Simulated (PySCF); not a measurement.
## CHI2⁺ cation (SMILES I[CH+]I, charge +1, run as a singlet): values from several kinds of calculation

**Molecular properties.** Highest occupied level: -14.55 eV (CAM-B3LYP/def2-TZVPD, PySCF) [1]. Highest occupied level: -12.14 eV (PBE/def2-TZVPD, PySCF) [1]. Mean static polarisability: 77.2 bohr³ (CAM-B3LYP/def2-TZVPD, PySCF) [1]. Mean static polarisability: 78.4 bohr³ (PBE/def2-TZVPD, PySCF) [1]. Orbital gap: 6.06 eV (CAM-B3LYP/def2-TZVPD, PySCF) [1]. Orbital gap: 1.94 eV (PBE/def2-TZVPD, PySCF) [1].

[1] gas phase, geometry PBE-D3(BJ)/def2-SVP.

Levels differ between rows, so values are not all on one footing.
